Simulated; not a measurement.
CeFeSi in space group P4/nmm (No. 129; Ce on 2c, Fe on 2a, Si on 2c), DFT-r²SCAN with PAW potentials, all energies at zero smearing, with the estimated change up to a 700 eV cutoff added, with one set of potentials and settings (totals compare only within such a set). Cell of 6 atoms (2 Ce, 2 Fe, 2 Si): -23432.083 eV.

| element | reference phase | E (eV/atom) |
|---|---|---|
| Ce | Fm-3m, 1 atoms in the cell, without spin polarisation | -6589.7028 |
| Fe | Im-3m, 1 atoms in the cell, spin-polarised | -4485.8961 |
| Si | Fd-3m, 2 atoms in the cell | -639.0667 |

Formation energy per atom, worked out: (-23432.083 − 2×(-6589.7028) − 2×(-4485.8961) − 2×(-639.0667))/6 = -0.459 eV/atom (-44 kJ per mol of atoms), at 0 K, without zero-point energy or fitted corrections.

The first step of the workflow began from a Materials Project structure, measured or hypothetical; the Crystallography Open Database copy checked does not list it. Its standing as an ambient phase is unchecked. The cell was relaxed with r²SCAN under the symmetry of its start, as lowered by the spin order; whether a distortion lowers the energy is not shown. The final state is ferrimagnetic, chosen from 2 collinear starts compared on coarse meshes (ties went to the first, and starts can fall back to one state), not a proven ground state. Caveat: open 4f shells can settle in a state that is not the lowest. Other orbital occupations within this spin state were not tried. Ce carries a moment of about 0.7 μB in the compound, but the Ce metal was run without spin; a lower magnetic state of the metal would make the formation energy less negative. No Hubbard U is applied. The references are the lowest solids computed at this level, not always the standard phases. Spin–orbit coupling is left out wherever it is not named.

Potentials: the later of the program's two PAW sets.
